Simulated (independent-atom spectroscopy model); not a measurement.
X-ray reflectivity of MoSe₂ / ZnO / Nb / InP

Calculated: specular X-ray reflectivity by Parratt recursion with Névot-Croce roughness and Henke factors; no beam divergence or background; θ is the grazing angle of incidence, not 2θ. Photon energy 8047.8 eV; layers from the top.

| layer | density (g/cm³) | thickness (nm) | roughness of its top (nm) |
| --- | --- | --- | --- |
| MoSe₂ | 6.4 | 22 | 0.17 |
| ZnO | 5.3 | 5.38 | 0.36 |
| Nb | 7.32 | 2.01 | 0.67 |
| InP | 4.81 | substrate | 0.35 |

```csv
θ (°),log₁₀ R
0.08,-0.01
0.11,-0.01
0.14,-0.02
0.17,-0.02
0.2,-0.03
0.23,-0.04
0.26,-0.05
0.29,-0.07
0.32,-0.12
0.35,-0.43
0.38,-0.80
0.41,-1.13
0.44,-1.51
0.47,-1.26
0.5,-1.39
0.53,-2.06
0.56,-2.20
0.59,-1.71
0.62,-1.72
0.65,-2.16
0.68,-3.12
0.71,-2.35
0.74,-2.10
0.77,-2.26
0.8,-2.83
0.83,-3.12
0.86,-2.60
0.89,-2.51
0.92,-2.80
0.95,-3.43
0.98,-3.11
1.01,-2.77
1.04,-2.80
1.07,-3.22
1.1,-3.97
1.13,-3.27
1.16,-2.96
1.19,-3.01
1.22,-3.42
1.25,-4.26
```

The reflectivity stays below one half from 0.35° on. Away from its ends the grid shows 6 minima deeper than 0.02 in log₁₀ R, and log₁₀ R is -4.3 at 1.25°.
